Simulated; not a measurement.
According to the unnamed program at the r²SCAN level (PAW), FeB in the orthorhombic phase (Cmcm; Fe on 4c, B on 4c) relaxes to a = 2.904 Å, b = 7.595 Å, c = 2.923 Å. Its formation energy from the elements is -0.26 eV/atom, with no fitted shifts.

Electronic character: metallic (no gap). The magnetic state found is ferromagnetic. The net moment is 0.96 μB per atom.

The workflow started from a Materials Project entry (that database holds measured and hypothetical structures alike); the Crystallography Open Database copy checked does not list it. COD files the formula under space group No. 62. Whether it is the stable phase at ambient conditions was not checked. The cell was relaxed with r²SCAN under the symmetry of its start; whether a distortion lowers the energy is not shown. The final state is ferromagnetic, chosen from 2 collinear starts compared on coarse meshes (ties went to the first, and starts can fall back to one state), not a proven ground state. Other orbital occupations within this spin state were not tried. For itinerant 3d metals, meta-GGAs of the SCAN family and hybrids are commonly reported to give too large moments. The references are the lowest solids computed at this level, not always the standard phases.

Potentials: the later of the program's two PAW sets.
